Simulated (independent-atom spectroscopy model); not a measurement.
Calculated by the mixture rule from the Elam, Ravel and Sieber tables (narrow beam). Densities come from database cells, mostly DFT-relaxed, and some compounds are hypothetical. Photon energy 140.5 keV.

Question: Which material comes closest to a target of 0.88 for narrow-beam half-value layer (mm)?
A. LiPr₂Ta₂Cl₂O₇ (6.817 g/cm³)
B. Sr₂FeO₃F (5.034 g/cm³)
C. SrGdCuS₃ (5.049 g/cm³)
D. Er₂Si₂O₇ (5.975 g/cm³)

Answer: A. The values are LiPr₂Ta₂Cl₂O₇ 0.861; Er₂Si₂O₇ 1.10; SrGdCuS₃ 2.07; Sr₂FeO₃F 4.64.
